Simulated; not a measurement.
A plane-wave DFT run (scalar-relativistic PAW potentials unless the input names others): input and command.

```yaml
crystal:
  lattice:
    - [4.7641539078, 0.0, 0.0]
    - [0.0, 4.7641539078, 0.0]
    - [0.0, 0.0, 4.7641539078]
  atoms:
    - { symbol: Cr, position: [0.5, 0.5, 0.5], spin: 2.71 }
    - { symbol: P, position: [0.0, 0.0, 0.0], spin: 0.81 }
    - { symbol: Se, position: [0.0, 0.5, 0.5], spin: -0.18 }
    - { symbol: Se, position: [0.5, 0.0, 0.5], spin: -0.18 }
    - { symbol: Se, position: [0.5, 0.5, 0.0], spin: -0.18 }
basis:
  ecutwfc: 420
  ecutrho_ratio: 2
kpoints:
  mp_grid: { grid: [8, 8, 8] }
hamiltonian:
  xc: pbe
scf:
  occupations: { method: gaussian, width: 0.1 }
  max_iter: 80
output:
  forces: true
  eigenvalues: true
  stress: true
magnetization:
  spin_polarized: true
```

```bash
dft run input.yaml --threads 1 --pin off --max-ram 2560MiB --backend cpu --events-out ev --progress --plain --runs-dir out
```

Abridged log:
```
Basis set: ecut = 420 eV, 2103 PW (Γ), exchange–correlation on 60×60×60 points (8 copies of the dense FFT grid, shifted against one another)
Bands: 43, of which v1, the nominal top of the filled ones, is band 34 counted from 1 (33 counted from 0)
Symmetry: 48 space group operations
k-points: 35 of 512
SCF iter   1: F=—  HF=-20537.915439 eV  |F-HF|=—  |Δ(HF+E_count)|=         —  Δρ=1.83e-2 (↑1.59e-2 ↓1.83e-2) dr2=1.67e0  dr2_m=4.71e-2  M=2.421 μB ∫|m|=2.855 μB  β_m=0.30  ethr=2.47e-3  ⟨swp⟩=1.1  Hψ=15776  notcnv=0
Mixer restart at iter 1: flushing history
spin=Collinear: Kerker preconditioning applied to the charge; magnetization (m = ρ↑ − ρ↓) channel mixes plain (no charge-response kernel on spin).
SCF iter   2: F=—  HF=-20537.796692 eV  |F-HF|=—  |Δ(HF+E_count)|=   1.19e-1  Δρ=1.33e-2 (↑1.27e-2 ↓1.33e-2) dr2=1.09e0  dr2_m=2.11e-2  M=2.539 μB ∫|m|=2.961 μB  β_m=0.65  ethr=2.47e-3  ⟨swp⟩=2.1  Hψ=3515  notcnv=0
SCF iter   3: F=—  HF=-20537.736804 eV  |F-HF|=—  |Δ(HF+E_count)|=   5.99e-2  Δρ=5.74e-3 (↑5.04e-3 ↓5.74e-3) dr2=1.89e-1  dr2_m=1.46e-2  M=2.764 μB ∫|m|=3.148 μB  β_m=0.82  ethr=1.62e-3  ⟨swp⟩=2.9  Hψ=4883  notcnv=0  defer=101
SCF iter   4: F=—  HF=-20537.734337 eV  |F-HF|=—  |Δ(HF+E_count)|=   2.47e-3  Δρ=6.90e-3 (↑6.90e-3 ↓1.85e-3) dr2=9.34e-2  dr2_m=9.00e-3  M=2.645 μB ∫|m|=3.045 μB  β_m=0.81  ethr=2.82e-4  ⟨swp⟩=2.6  Hψ=5191  notcnv=0  defer=200
SCF iter   5: F=—  HF=-20537.749074 eV  |F-HF|=—  |Δ(HF+E_count)|=   1.47e-2  Δρ=2.86e-3 (↑2.86e-3 ↓1.30e-3) dr2=4.54e-3  dr2_m=2.90e-3  M=2.665 μB ∫|m|=3.088 μB  β_m=0.73  ethr=1.39e-4  ⟨swp⟩=2.2  Hψ=4980  notcnv=0  defer=200
SCF iter   6: F=—  HF=-20537.751920 eV  |F-HF|=—  |Δ(HF+E_count)|=   2.85e-3  Δρ=8.45e-4 (↑6.55e-4 ↓8.45e-4) dr2=3.92e-3  dr2_m=1.03e-4  M=2.610 μB ∫|m|=3.043 μB  β_m=0.87  ethr=6.77e-6  ⟨swp⟩=2.6  Hψ=5468  notcnv=0  defer=201
SCF iter   7: F=—  HF=-20537.754846 eV  |F-HF|=—  |Δ(HF+E_count)|=   2.93e-3  Δρ=5.38e-4 (↑5.16e-4 ↓5.38e-4) dr2=1.73e-3  dr2_m=3.38e-5  M=2.605 μB ∫|m|=3.045 μB  β_m=0.91  ethr=5.86e-6  ⟨swp⟩=2.6  Hψ=4892  notcnv=0  defer=200
SCF iter   8: F=—  HF=-20537.754954 eV  |F-HF|=—  |Δ(HF+E_count)|=   1.08e-4  Δρ=4.81e-4 (↑4.81e-4 ↓1.66e-4) dr2=4.24e-4  dr2_m=7.21e-5  M=2.598 μB ∫|m|=3.033 μB  β_m=0.95  ethr=2.58e-6  ⟨swp⟩=2.4  Hψ=4971  notcnv=0  defer=200
SCF iter   9: F=—  HF=-20537.754931 eV  |F-HF|=—  |Δ(HF+E_count)|=   2.27e-5  Δρ=1.41e-4 (↑1.41e-4 ↓8.84e-5) dr2=1.09e-4  dr2_m=9.73e-7  M=2.599 μB ∫|m|=3.033 μB  β_m=0.98  ethr=6.32e-7  ⟨swp⟩=2.0  Hψ=3824  notcnv=0  defer=197
SCF iter  10: F=—  HF=-20537.754947 eV  |F-HF|=—  |Δ(HF+E_count)|=   1.60e-5  Δρ=1.83e-4 (↑1.83e-4 ↓4.13e-5) dr2=6.85e-5  dr2_m=9.37e-6  M=2.601 μB ∫|m|=3.034 μB  β_m=0.99  ethr=1.62e-7  ⟨swp⟩=2.5  Hψ=4892  notcnv=0  defer=197
SCF iter  11: F=—  HF=-20537.754041 eV  |F-HF|=—  |Δ(HF+E_count)|=   9.06e-4  Δρ=2.73e-5 (↑2.73e-5 ↓1.79e-5) dr2=2.76e-6  dr2_m=7.29e-8  M=2.599 μB ∫|m|=3.033 μB  β_m=0.99  ethr=1.02e-7  ⟨swp⟩=2.1  Hψ=4411  notcnv=0  defer=197
SCF iter  12: F=—  HF=-20537.754042 eV  |F-HF|=—  |Δ(HF+E_count)|=   5.05e-7  Δρ=1.11e-5 (↑1.11e-5 ↓6.17e-6) dr2=2.87e-7  dr2_m=2.01e-8  M=2.598 μB ∫|m|=3.032 μB  β_m=0.97  ethr=4.12e-9  ⟨swp⟩=2.8  Hψ=5498  notcnv=0  defer=197
SCF iter  13: F=—  HF=-20537.754042 eV  |F-HF|=—  |Δ(HF+E_count)|=   5.45e-8  Δρ=3.41e-6 (↑3.41e-6 ↓1.72e-6) dr2=3.11e-8  dr2_m=1.86e-9  M=2.598 μB ∫|m|=3.032 μB  β_m=0.98  ethr=4.28e-10  ⟨swp⟩=2.1  Hψ=3839  notcnv=0  defer=197
SCF iter  14: F=-20537.754042 eV  HF=-20537.754042 eV  |F-HF|=2.94e-9  |Δ(HF+E_count)|=   6.61e-9  Δρ=1.10e-6 (↑1.10e-6 ↓4.53e-7) dr2=3.61e-9  dr2_m=2.75e-10  M=2.598 μB ∫|m|=3.032 μB  ethr=4.65e-11  ⟨swp⟩=9.3  Hψ=13844  notcnv=0
SCF 1 converged in 14 iterations: F = -20537.754042 eV  dr2 = 3.61e-9
SCF converged after 14 iterations
Magnetization: 2.5981 μB (34.7991 up, 32.2009 down)
Absolute magnetization: 3.0177 μB (∫|ρ↑−ρ↓|, with the PAW one-centre terms)
Spin contamination: 0.2639 ħ² per cell (⟨S²⟩ above its minimum at these occupations)
Per-site moments (μB) at R_I (Å): [(2.21055588, 0.98260674), (0.27495112, 1.38961578), (-0.05047523, 0.98260674), (-0.05047523, 0.98260674), (-0.05047523, 0.98260674)]
Free energy (F): -20537.754042 eV
Harris-Foulkes:  -20537.754042 eV  (|F-HF|=2.94e-9)
Internal energy: -20537.726399 eV  (E = F + TS)
E sigma→0 (E₀):  -20537.740220 eV
Entropy (-TS):   -0.027643 eV (-5.529 meV/atom)
Fermi energy:    8.689601 eV
--- Forces (eV/Å), atoms counted from 1 ---
  atom   1  Cr     0.00000000     0.00000000     0.00000000
  atom   2  P      0.00000000     0.00000000     0.00000000
  atom   3  Se     0.00000000     0.00000000     0.00000000
  atom   4  Se     0.00000000     0.00000000     0.00000000
  atom   5  Se     0.00000000     0.00000000     0.00000000
--- Stress (GPa, compression-positive) ---
        0.166869       0.000000       0.000000
        0.000000       0.166869       0.000000
        0.000000       0.000000       0.166869
  P = ⅓ Tr σ = 0.1669 GPa (1.669 kbar)
```

**Question.** What should be changed?

**Answer.** The fault is a density cutoff too low for products of the waves, which reach up to 4 times the waves' cutoff (basis.ecutrho_ratio: not typed → 2, the first being the value of the sound run). Setting it back cures it. The log, from which this was withheld above, says: «Warning: basis.ecutrho_ratio = 2 (ecutrho = 840 eV) is below the records' recommended 1680 eV» «settings of this run that can trade accuracy for cost: basis.ecutrho_ratio < 4. Do not mix this run's numbers with those of runs without the same settings; the input reference describes each key» The run converged all the same, with an energy at zero smearing 2.86 meV/atom below the reference's, pressure 0.17 GPa, largest force 0.000 eV/Å, no gap on the mesh, so convergence alone doesn't show that an input is right. A reference run on usual settings, whose relaxation ended at this geometry, converged, and the end of its own relaxation has pressure 0.00 GPa, largest force 0.000 eV/Å, no gap on the mesh.

Time: 47 s on 1 thread of Arm Neoverse V2 (shared host), peak memory 0.55 GiB.